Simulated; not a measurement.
**From formation energies to a reaction energy: ZrBr2**

All numbers below come from DFT PBE, scalar-relativistic, plane waves, PAW. Settings: cutoff 420 eV, Γ-centred meshes spaced at most about 0.3 Å⁻¹, and about 0.25 Å⁻¹ or finer for metals (2π included), Gaussian smearing. Spin is collinear in cells that carry moments; the others ran without spin or lost their moments.

Formation energies are uncorrected and refer to the elements' standard structures at the same level. The references include crystalline Br.

All energies are static (0 K, no zero-point motion). No dispersion correction is applied, so the spacing and binding between layers, chains or molecules are poorly described (ZrBr3 P6_3/mcm, ZrBr R-3m). The reference form of Br is held partly by dispersion forces, which this level lacks. The magnetic state reached may not be the lowest.

A trial structure of ZrBr2 (reached from: close-packed metal layers stacked A, repeated with a shift to B, changed on relaxing; relaxed: space group Fm-3m (No. 225), a = 6.806 Å) has a formation energy of -0.780 eV/atom. At its composition the lowest mixture among the elements and 3 reference phases computed alike (others may be missing) consists of these:

```
           phase             source  ΔE_f (eV/atom)
ZrBr3 (P6_3/mcm)  Materials Project          -1.416
     ZrBr (R-3m)  Materials Project          -1.016
```

**Question.** Write the balanced decomposition and find its energy per atom, per formula unit and per mole of formula units.

**Answer.** Balancing Zr and Br gives 2 ZrBr2 → ZrBr3 + ZrBr. The left side holds 6 atoms, and the products take 4/6 (ZrBr3) and 2/6 (ZrBr) of them. The mixture therefore lies at 4/6 × (-1.416) + 2/6 × (-1.016) = -1.283 eV/atom. The reaction energy is -1.283 − (-0.780) = -0.503 eV/atom. Times 3 atoms that is -1.509 eV per ZrBr2, and times 96.485 it is -146 kJ per mole of ZrBr2. Decomposition is downhill, so the trial structure is unstable against this mixture.
